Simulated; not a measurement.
## Relaxation of ReB

Level of theory: DFT PBEsol, scalar-relativistic, plane waves, PAW. Settings: 420 eV cutoff, 14×14×14 k-mesh, Gaussian smearing of 0.10 eV, no spin polarisation.

What was changed in CrB: Cr → Re on all its sites, cell and atoms relaxed.

Spin–orbit coupling is left out, which can shift energies with elements as heavy as these.

Command:

```bash
dft run input.yaml --threads 1 --pin off --max-ram 2560MiB --backend cpu --events-out ev --progress --plain --runs-dir out
```

Input:

```yaml
crystal:
  lattice:
    - [1.4732597041, -4.5823563016, 0.0]
    - [1.4732597041, 4.5823563016, 0.0]
    - [0.0, 0.0, 2.9560738913]
  atoms:
    - { symbol: Re, position: [0.8589521866, 0.1410478134, 0.75] }
    - { symbol: Re, position: [0.1410478134, 0.8589521866, 0.25] }
    - { symbol: B, position: [0.5576626692, 0.4423373308, 0.75] }
    - { symbol: B, position: [0.4423373308, 0.5576626692, 0.25] }
basis:
  ecutwfc: 420
kpoints:
  mp_grid: { grid: [14, 14, 14] }
hamiltonian:
  xc: pbesol
scf:
  occupations: { method: gaussian, width: 0.1 }
output:
  forces: true
  stress: true
  eigenvalues: true
  write_density: true
  write_potential: true
  elf: true
  volumetric_format: npy
relax:
  adjacent_minimum: "off"
  f_tol: 0.01
  max_steps: 60
  cell: { stress_tol: 0.1 }
```

F is the free energy. Steps run on the plane waves of an earlier cell, but the last one, and at times one on the way, on a freshly chosen basis, so a repeated geometry can differ a little in energy.

Steps:

```tsv
step	F − F(1) (eV)	largest force component (eV/Å)	V (Å³/atom)	P (GPa)
1	0.0000	0.022	9.978	-0.02
2	-0.0010	0.058	9.967	0.17
3	-0.0013	0.016	9.974	-0.05
4	-0.0015	0.027	9.966	0.19
5	-0.0016	0.025	9.970	0.04
6	-0.0016	0.011	9.968	0.11
7	-0.0016	0.000	9.970	0.00
8	-0.0016	0.000	9.970	0.00
```

Relaxed structure:

```
CELL_PARAMETERS angstrom
1.48430 -4.53870 0.00000
1.48430 4.53870 0.00000
0.00000 0.00000 2.95989
ATOMIC_POSITIONS crystal
Re 0.85949 0.14051 0.75000
Re 0.14051 0.85949 0.25000
B 0.55844 0.44156 0.75000
B 0.44156 0.55844 0.25000
```

It takes space group Cmcm (No. 63, orthorhombic). The conventional cell has a = 2.969 Å, b = 9.077 Å, c = 2.960 Å, α = 90.00°, β = 90.00°, γ = 90.00°. Re (site symmetry m2m) has 6 B at 2.22 to 2.34 Å as nearest neighbours. B (site symmetry m2m) has 2 B at 1.82 Å as nearest neighbours.

The run converged. It took 2.3 min on 1 thread of Arm Neoverse V2, on a shared host, peak memory 0.6 GiB.